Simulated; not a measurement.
This run works on a generated trial structure, not on a known crystal.

Input and command of a plane-wave DFT calculation:

```yaml
crystal:
  lattice:
    - [-3.02140695, 3.02140695, 5.97589659]
    - [3.02140695, -3.02140695, 5.97589659]
    - [3.02140695, 3.02140695, -5.97589659]
  atoms:
    - { symbol: Mg, position: [0.375, 0.37134597, 0.49634597] }
    - { symbol: Mg, position: [0.62865403, 0.125, 0.00365403] }
    - { symbol: Mg, position: [0.12134597, 0.625, 0.99634597] }
    - { symbol: Mg, position: [0.875, 0.87865403, 0.50365403] }
    - { symbol: Te, position: [0.0, 0.0, 0.0] }
    - { symbol: Te, position: [0.75, 0.25, 0.5] }
    - { symbol: S, position: [0.5, 0.5, 0.0] }
    - { symbol: S, position: [0.25, 0.75, 0.5] }
basis:
  ecutwfc: 420
kpoints:
  mp_grid: { grid: [3, 3, 3] }
hamiltonian:
  xc: pbe
scf:
  occupations: { method: gaussian, width: 0.15 }
  lower_state_search: "off"
output:
  forces: true
  stress: true
  eigenvalues: true
relax:
  adjacent_minimum: "off"
  f_tol: 0.08
  max_steps: 16
  cell: { stress_tol: 0.8 }
```

```bash
dft run input.yaml --threads 1 --pin off --max-ram 2560MiB --backend cpu --events-out ev --progress --plain --runs-dir out
```

Processor: AMD EPYC 7571, 1 thread, on a host shared with other jobs.

Q: How long does it run, and how much memory does it take?

A: About 63 s, peak memory 0.52 GiB. It solves 51 bands at 6 k points (after reduction by symmetry) with about 4397 plane waves (on the last cell), in 22 SCF iterations over 4 ionic steps.
